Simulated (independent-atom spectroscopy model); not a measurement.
Simulated ion backscattering from a thin film (Rutherford cross sections with L'Ecuyer screening, mean atomic weights, no energy loss or resonances); ideal resolution, and atoms about as light as the ion give no peak. Conditions: 2 MeV ⁴He ions, scattering angle 165°.

**Question.** Which composition gives this spectrum?

```csv
energy (keV),relative intensity
1638,57.4
1777,100.0
```

In this model the signal per atom, relative to the largest, is 0.383 for the peak at 1638, 1.00 for the peak at 1777.

A. Cs₂Se₃
B. Cs₂Se
C. Cs₄Se
D. Cs₂Se₅

**Answer.** A. Assignments: 1638 Se, 1777 Cs. Intensity over signal per atom gives Se 57.4/0.383 ≈ 150, Cs 100.0/1.00 ≈ 100, in the ratio 3 : 2.
